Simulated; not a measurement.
Mg$_{2}$BeN$_{2}$ in space group I4/mmm (No. 139; Mg on 4e, Be on 2a, N on 4e), plane-wave PAW PBE. The conduction-band minimum lies at Γ, with 1 equivalent valley. Second derivatives d²E/dk² of the lowest band at one valley (eV·Å²), along Cartesian directions:

```json
[
 {"direction": "[100]", "d²E/dk²": "45.56"},
 {"direction": "[010]", "d²E/dk²": "45.56"},
 {"direction": "[001]", "d²E/dk²": "27.17"},
 {"direction": "[110]", "d²E/dk²": "45.59"},
 {"direction": "[101]", "d²E/dk²": "36.38"},
 {"direction": "[011]", "d²E/dk²": "36.38"}
]
```

**Question.** Find the principal effective masses, the density-of-states mass and the conductivity mass.

**Answer.** Off-diagonal terms follow from H_xy = H[110] − (H_xx + H_yy)/2, and m*/mₑ = 7.620 eV·Å² over each eigenvalue: 0.17, 0.17, 0.28. One valley's DOS mass (m₁m₂m₃)^(1/3) = 0.20, conductivity mass 3/(Σ 1/mᵢ) = 0.19 mₑ.

**Question.** What effective density of states Nc follows at 300 K for parabolic valleys?

**Answer.** Nc = 2.509e19 × 1 × (0.20)^(3/2) ≈ 2.2e18 cm⁻³.

The start of the workflow was typed in or built on a structure type; neither database checked (COD, Materials Project) lists it. Whether it is the stable phase at ambient conditions was not checked. The PBE relaxation kept the symmetry of its start; its stability against distortions is not shown here.

Potentials: the earlier of the program's two PAW sets.

Edges and masses are those of Kohn–Sham bands, whose gap is no quasiparticle gap.
